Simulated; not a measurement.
The computed numbers are results of r²SCAN, scalar-relativistic (no spin polarisation) in a plane-wave PAW code at 600 eV, Γ-centred 8×8×8 mesh, 0.05 eV Gaussian smearing. The datasets are the program's generated set soft_2.

A compound XSi has these computed properties.

```
Space group                                           : Cmcm (No. 63)
Conventional cell                                     : a = 5.197 Å, b = 12.444 Å, c = 4.213 Å, α = 90.00°, β = 90.00°, γ = 90.00°
Volume                                                : 34.06 Å³/atom
Band gap                                              : zero (metallic)
Density of states at the Fermi level                  : about 0.2 states/(eV·atom)
Bader charges                                         : X 1.12; Si -1.12 e
Formation energy from the elements (0 K, uncorrected) : -0.35 eV/atom
Bulk modulus (Birch–Murnaghan)                        : 29 GPa
```

Sites: X on 4c, Si on 4c.

Which element is X?
A. Ac
B. Ra
C. Th
D. Fr

B. X is Ra, so the compound is RaSi.

This is a trial structure made by placing the elements on a prototype's sites, so it needn't be the stable form.

No spin–orbit coupling, a notable omission for heavy elements.

Wall times with 4 atoms in the input, where recorded: r2SCAN fixed-volume relaxation (5 runs), 2.8 to 5.7 min each; r2SCAN single point, 3.6 min. They ran on 4 threads (processor not recorded). This isn't a like-for-like benchmark. The program was a development build.
